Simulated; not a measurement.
The relaxed structure here is a generated cell of TaAs: the first start was made by placing the elements on the sites of a structure type, and the end was not matched to a known phase here, so it may be hypothetical. Known forms of TaAs include space group No. 109.

One stationary structure of TaAs. Space group Cmcm (No. 63). These are PBE (plane waves to 420 eV, PAW, scalar-relativistic) values and carry that method's errors.

```cif
data_As4Ta4
_chemical_formula_sum 'Ta4 As4'
_space_group_name_H-M_alt 'Cmcm'
_space_group_IT_number 63
_space_group_name_Hall '-C 2c 2'
_cell_length_a 3.55274
_cell_length_b 9.21334
_cell_length_c 4.85066
_cell_angle_alpha 90.000
_cell_angle_beta 90.000
_cell_angle_gamma 90.000
loop_
_space_group_symop_operation_xyz
  'x, y, z'
  '-x, -y, -z'
  '-x, -y, z+1/2'
  'x, y, -z+1/2'
  'x, -y, -z'
  '-x, y, z'
  '-x, y, -z+1/2'
  'x, -y, z+1/2'
  'x+1/2, y+1/2, z'
  '-x+1/2, -y+1/2, -z'
  '-x+1/2, -y+1/2, z+1/2'
  'x+1/2, y+1/2, -z+1/2'
  'x+1/2, -y+1/2, -z'
  '-x+1/2, y+1/2, z'
  '-x+1/2, y+1/2, -z+1/2'
  'x+1/2, -y+1/2, z+1/2'
loop_
_atom_site_label
_atom_site_type_symbol
_atom_site_symmetry_multiplicity
_atom_site_Wyckoff_symbol
_atom_site_fract_x
_atom_site_fract_y
_atom_site_fract_z
_atom_site_occupancy
Ta1 Ta 4 c 0.00000 0.21046 0.25000 1
As1 As 4 c 0.00000 0.08775 0.75000 1
```
(The calculation used a cell of 4 atoms; values per cell refer to that cell.)

```yaml
volume_per_atom: 19.85 Å³
band_gap: zero (metallic)
Density of states at the Fermi level: about 0.53 states/eV/atom (0.05 eV Fermi–Dirac broadening, 14×10×10 k-mesh)
shortest_distances: As–Ta 2.57 Å; As–As 2.92 Å; Ta–Ta 3.09 Å
k-mesh: 14×10×10
```

No spin polarisation in the result.

The run could not lose the symmetry of its start; a randomly shaken copy of 8 atoms returns to this structure.
